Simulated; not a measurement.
Computed with an electronic-structure code, DFT PBE, scalar-relativistic, plane waves, PAW. All cells share a 420 eV cutoff and Γ-centred k meshes spaced at most about 0.3 Å⁻¹ (about 0.25 or finer for metals, 2π included). Spin is collinear in cells that carry moments; the others ran without spin or lost their moments.

Temperature and zero-point effects are left out.

**Question.** Which of these relaxed structures of CrAs2 is the lowest in energy?
A.
(parallel moments up to 1.4 μB)
```
CELL_PARAMETERS angstrom
3.48167 0.00000 0.00000
0.00000 3.48167 0.00000
0.00000 0.00000 4.68307
ATOMIC_POSITIONS crystal
Cr 0.00000 0.00000 0.00000
As 0.00000 0.00000 0.50000
As 0.50000 0.50000 0.00000
```

B.
(parallel moments up to 2.3 μB)
```
CELL_PARAMETERS angstrom
-1.68680 1.68680 4.21835
1.68680 -1.68680 4.21835
1.68680 1.68680 -4.21835
ATOMIC_POSITIONS crystal
Cr 0.00000 0.00000 0.00000
As 0.65239 0.65239 0.00000
As 0.34761 0.34761 0.00000
```

C.
(no moments)
```
CELL_PARAMETERS angstrom
4.45592 -1.61096 0.00000
4.45592 1.61096 0.00000
-3.69509 0.00000 6.43317
ATOMIC_POSITIONS crystal
Cr 0.15285 0.15285 0.69991
Cr 0.84715 0.84715 0.30008
As 0.40384 0.40384 0.60553
As 0.59616 0.59616 0.39447
As 0.84984 0.84984 0.96317
As 0.15016 0.15016 0.03683
```

**Answer.** C. The next of these, B, lies 282 meV/atom higher. Forms: C C2/m; B MoSi2 (C11b) type, I4/mmm; A P4/mmm. Counting As atoms around Cr (those within 1.25 times the shortest such distance or 1.15 times the sum of covalent radii): C has Cr 8; B has Cr 10; A has Cr 6. C holds As–As pairs (shortest 2.45 Å); B holds As–As pairs (shortest 2.57 Å) (bonds between like non-metal atoms; other contacts aren't counted). Origin: A and B, invented; C, reached from a Materials Project cell.

A magnetic state wasn't ruled out in cells without spin, among them C2/m. The magnetic state reached may not be the lowest. Cells relaxed within their symmetry can be saddle points. Some types were kept out of the candidates beforehand, so the set may lack a known form.
